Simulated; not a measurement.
The relaxed structure here is a generated cell of Zn: the first start was made by a random draw of sites in a space group, and the end was not matched to a known phase here, so it may be hypothetical. Known forms of Zn include space group No. 194.

The end point of a relaxation of Zn. Computed with PBEsol (plane waves to 420 eV, PAW, scalar-relativistic).

```cif
data_Zn
_chemical_formula_sum 'Zn1'
_space_group_name_H-M_alt 'P 1'
_space_group_IT_number 1
_cell_length_a 2.58715
_cell_length_b 2.58715
_cell_length_c 2.89789
_cell_angle_alpha 116.421
_cell_angle_beta 116.421
_cell_angle_gamma 59.974
loop_
_space_group_symop_operation_xyz
  'x, y, z'
loop_
_atom_site_label
_atom_site_type_symbol
_atom_site_fract_x
_atom_site_fract_y
_atom_site_fract_z
_atom_site_occupancy
Zn1 Zn 0.50000 0.50000 0.50000 1
```

Problem. Find the space group and the Wyckoff positions (tolerance 0.01 Å).

Solution. Space group R-3m, hexagonal axes (No. 166); a = 2.587 Å, b = 2.587 Å, c = 7.459 Å, α = 90.00°, β = 90.00°, γ = 120.00°

```tsv
atom	site	symmetry	x	y	z
Zn	3b	-3m	0.0000	0.0000	0.5000
```

Problem. Give the shortest distances between elements (the closest pairs, up to four, under 3.6 Å).

Solution. Zn–Zn 2.59 Å.

* **Volume per atom**: 14.41 Å³
* **Density**: 7.54 g/cm³
* **Band gap**: zero (metallic)
* **Density of states at the Fermi level**: about 0.25 states/eV/atom (0.05 eV Fermi–Dirac broadening, 21×21×19 k-mesh)

No spin polarisation in the result.

The run could not lose the symmetry of its start, so the end can be a saddle point.
